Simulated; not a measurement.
Zn₃N₂:
```yaml
crystal:
  lattice:
    - [-4.78788, 4.78788, 4.78788]
    - [4.78788, -4.78788, 4.78788]
    - [4.78788, 4.78788, -4.78788]
  atoms:
    - { symbol: Zn, position: [0.27724, 0.02624, 0.04844] }
    - { symbol: Zn, position: [0.72276, 0.97376, 0.95156] }
    - { symbol: Zn, position: [0.47779, 0.22880, 0.45156] }
    - { symbol: Zn, position: [0.52221, 0.77120, 0.54844] }
    - { symbol: Zn, position: [0.22276, 0.27120, 0.74899] }
    - { symbol: Zn, position: [0.77724, 0.72880, 0.25101] }
    - { symbol: Zn, position: [0.02221, 0.47376, 0.75101] }
    - { symbol: Zn, position: [0.97779, 0.52624, 0.24899] }
    - { symbol: Zn, position: [0.04844, 0.27724, 0.02624] }
    - { symbol: Zn, position: [0.95156, 0.72276, 0.97376] }
    - { symbol: Zn, position: [0.45156, 0.47779, 0.22880] }
    - { symbol: Zn, position: [0.54844, 0.52221, 0.77120] }
    - { symbol: Zn, position: [0.74899, 0.22276, 0.27120] }
    - { symbol: Zn, position: [0.25101, 0.77724, 0.72880] }
    - { symbol: Zn, position: [0.75101, 0.02221, 0.47376] }
    - { symbol: Zn, position: [0.24899, 0.97779, 0.52624] }
    - { symbol: Zn, position: [0.02624, 0.04844, 0.27724] }
    - { symbol: Zn, position: [0.97376, 0.95156, 0.72276] }
    - { symbol: Zn, position: [0.22880, 0.45156, 0.47779] }
    - { symbol: Zn, position: [0.77120, 0.54844, 0.52221] }
    - { symbol: Zn, position: [0.27120, 0.74899, 0.22276] }
    - { symbol: Zn, position: [0.72880, 0.25101, 0.77724] }
    - { symbol: Zn, position: [0.47376, 0.75101, 0.02221] }
    - { symbol: Zn, position: [0.52624, 0.24899, 0.97779] }
    - { symbol: N, position: [0.73044, 0.48044, 0.25000] }
    - { symbol: N, position: [0.26956, 0.51956, 0.75000] }
    - { symbol: N, position: [0.76956, 0.01956, 0.75000] }
    - { symbol: N, position: [0.23044, 0.98044, 0.25000] }
    - { symbol: N, position: [0.25000, 0.73044, 0.48044] }
    - { symbol: N, position: [0.75000, 0.26956, 0.51956] }
    - { symbol: N, position: [0.75000, 0.76956, 0.01956] }
    - { symbol: N, position: [0.25000, 0.23044, 0.98044] }
    - { symbol: N, position: [0.48044, 0.25000, 0.73044] }
    - { symbol: N, position: [0.51956, 0.75000, 0.26956] }
    - { symbol: N, position: [0.01956, 0.75000, 0.76956] }
    - { symbol: N, position: [0.98044, 0.25000, 0.23044] }
    - { symbol: N, position: [0.50000, 0.00000, 0.00000] }
    - { symbol: N, position: [0.50000, 0.50000, 0.50000] }
    - { symbol: N, position: [0.00000, 0.00000, 0.50000] }
    - { symbol: N, position: [0.00000, 0.50000, 0.00000] }
```

Relaxed with LDA (plane waves, PAW). Indices refer to the conventional cell of Ia-3, a = 9.5758 Å, b = 9.5758 Å, c = 9.5758 Å, α = 90.00°, β = 90.00°, γ = 90.00°.

Question: Simulate the powder diffraction pattern (Cu Kα, λ = 1.54184 Å; lines above 1 %) up to 2θ = 90°.

Answer: Simulated powder pattern, Cu Kα, λ = 1.54184 Å (kinematic, ideal powder, no thermal factors, no anomalous dispersion; the 30 strongest lines at most, above 1 %, up to 2θ = 90°):

```
2θ (°)  d (Å)  I/Imax (%)          hkl
------  -----  ----------  -----------
22.75   3.909         8.2        (211)
32.39   2.764         5.1        (222)
35.06   2.559         100  (312)+(321)
37.57   2.394          94        (400)
44.37   2.042          64        (332)
48.47   1.878         1.5  (413)+(431)
52.33   1.748         9.2  (512)+(521)
54.18   1.693          82        (440)
59.51   1.553         5.1  (523)+(532)
62.90   1.478         1.6  (541)+(514)
64.56   1.444         1.2        (622)
66.19   1.412         5.2  (631)+(613)
67.80   1.382          12        (444)
69.40   1.354         3.1  (543)+(534)
72.54   1.303          44  (712)+(721)
78.68   1.216          31  (732)+(723)
80.19   1.197         6.5        (800)
86.18   1.129         1.2  (660)+(822)
```

Symmetry was held in the LDA relaxation.

Potentials: the later of the program's two PAW sets.
